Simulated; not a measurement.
PaRhGe (BaPtSb-type structure)

The computed numbers are results of LDA, scalar-relativistic (collinear spin) in a plane-wave PAW code at 420 eV, Γ-centred 8×8×10 mesh, 0.05 eV Gaussian smearing; PAW files: the program's generated set soft_2.

```xyz
3
Lattice="4.3248 0.0000 0.0000 -2.1624 3.7454 0.0000 0.0000 0.0000 3.3484" Properties=species:S:1:pos:R:3 pbc="T T T"
Pa    0.0000    0.0000    0.0000
Rh    2.1624    1.2485    1.6742
Ge    0.0000    2.4969    1.6742
```

The structure was built from a prototype; whether the compound forms in it isn't claimed.

Magnetic state: non-magnetic, site spin moments none.

Path: Γ–M–K–Γ–A–L–H–A | L–M | H–K, with Γ = (0.000, 0.000, 0.000), M = (0.500, 0.000, 0.000), K = (0.333, 0.333, 0.000), A = (0.000, 0.000, 0.500), L = (0.500, 0.000, 0.500), H = (0.333, 0.333, 0.500) in reciprocal vectors of the calculation's cell.

Bands as a text map, energy in eV from the Fermi level (dashes), each leg drawn with the same width, + spin up, o spin down, # both:
```
  5.57 | # ######         # #    #  # #    #####         ####  # ##  ## #  
  5.14 |#####    #       #####  #  # #  ############    # #####    ####    
  4.71 |  ##      #     #  #  ##  # ####     ## ##########   #     ### # # 
  4.29 |##  ##     #####  # ## #          ###        #    ##  #       #   #
  3.86 | #   ##  ##  # #    #   ##     ###            ##    ####        #  
  3.43 |  #   ###     #  # #  #  # ####                 ##     ####    # ##
  3.00 |   #   ##   ##### #    ## #                     #        ##      ##
  2.57 |    ##   ###    ##            #                #      #         #  
  2.14 |      ##### ####         ##### #   ##         #  ##### ####     ###
  1.71 |     # ###########     ##   #################################### ##
  1.29 |###################################################################
  0.86 |######################### #########################################
  0.43 |##         #####    ###   ##          #######      #####   ########
  0.00 |-----######-----##-----#-#--####--###########-#####-----####----#--
 -0.43 |  ###             ##    ############################  ##   ### #   
 -0.86 |##########        #######   ## #       ##  ## ####  ##  ### # #    
 -1.29 |###       ##    ## ####  ###  # ########    ## #  ###  #    ###    
 -1.71 |   ##       ####  #            ## ####  ####      #####    # # ####
 -2.14 |     #   #########              ##          ###      #        #####
 -2.57 |#########       ########       #  ##########      ### ######## #   
 -3.00 |       ##########       ##    # ## ####### #####  #########   #####
 -3.43 |      ############        #########      ## ## ###  ###############
 -3.86 |   #### ######### ##   ###     # ####   ## #  #   ##            ###
 -4.29 |####         ##  ######   #   # #   ####    #  #               # ##
 -4.71 | ##        ##  #    #  ### #########  #     ############      #    
 -5.14 |   ## #####     ####      ####         #####    ##      ######     
 -5.57 |     #                                                             
 -6.00 |                                                                   
        Γ      M      K      Γ      A      L      H      AL       MH      K
```

(1) By these bands, is it a metal or an insulator, and if it has a gap, where are the band edges on this path?

Answer:

(1) A metal: bands cross the Fermi level.

For elements this heavy, spin–orbit coupling would shift levels and gaps; it isn't included here. The starting moments died out; a magnetic state reached from other starts isn't excluded.

Timing: the run behind this (3 atoms in its input, 2 SCF iterations) took 58 s of wall time on 4 threads (processor not recorded). Command: `dft run input.yaml --threads 4 --pin off --max-ram 4096MiB --backend cpu --events-out ev --progress --plain --runs-dir out`. The program was a development build.
